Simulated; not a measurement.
An input:

Input:
```yaml
crystal:
  lattice:
    - [2.6080399434, -2.3268583287, 0.0]
    - [2.6080399434, 2.3268583287, 0.0]
    - [0.0, 0.0, 4.522302482]
  atoms:
    - { symbol: H, position: [0.9425581627, 0.0574418373, 0.0597278218] }
    - { symbol: H, position: [0.0574418373, 0.9425581627, 0.9402721782] }
    - { symbol: H, position: [0.5574418373, 0.4425581627, 0.5597278218] }
    - { symbol: H, position: [0.4425581627, 0.5574418373, 0.4402721782] }
kpoints:
  mp_grid: { grid: [8, 8, 6] }
  band_path:
    path:
      - [[0.0, 0.0, 0.0], [0.5, 0.5, 0.0], [0.448999239, 0.551000761, 0.0]]  # Γ-Y-F_0
      - [[-0.448999239, 0.448999239, 0.0], [0.0, 0.0, 0.0], [0.0, 0.0, 0.5], [-0.448999239, 0.448999239, 0.5]]  # Δ_0-Γ-Z-B_0
      - [[0.448999239, 0.551000761, 0.5], [0.5, 0.5, 0.5], [0.5, 0.5, 0.0]]  # G_0-T-Y
      - [[0.0, 0.0, 0.0], [0.0, 0.5, 0.0], [0.0, 0.5, 0.5], [0.0, 0.0, 0.5], [0.5, 0.5, 0.5]]  # Γ-S-R-Z-T
      - [VBM, CBM]
    npoints: 10
basis: { xc_grid: 2 }
hamiltonian:
  xc: pbesol
  pseudopotentials: { paw: { folder: ./paw }, kind: paw }
scf:
  n_extra_bands: 8
  convergence: { dr2_threshold: 0.0000000001 }
  occupations: { method: fixed }
checkpoint: { write: static.run }
output:
  forces: true
  stress: true
  eigenvalues: true
  cutoff_correction: 700 eV
  dos:
    e_range: [-15.0, 12.0]
    de: 0.05
    nscf_kmesh: { grid: [12, 12, 9] }
    projected: { site_lists: { cell: [H] } }
```

Q: How many symmetry operations and irreducible k-points will the run report?

A: 8 operations, 84 of 384 k-points.

Q: With a cutoff of 420 eV, how many plane waves at Γ?

A: 1089.

It took roughly 9 core-seconds on shared server cores.

Space group Cmce. The workflow started from a Materials Project entry (that database holds measured and hypothetical structures alike); the Crystallography Open Database copy checked does not list it. It is not the usual solid phase (space group No. 194). Symmetry was held in the PBEsol relaxation; its stability against distortions is not shown here. The substance is a gas or liquid at ambient conditions. A crystal of weakly bound units computed without a dispersion correction: the cell and the soft elastic constants depend strongly on that.

Potentials: the earlier of the program's two PAW sets. The files were generated under PBE; for other functionals the program regenerates the frozen cores, and for LDA and PBEsol the local potential too.

The program is a plane-wave DFT code.
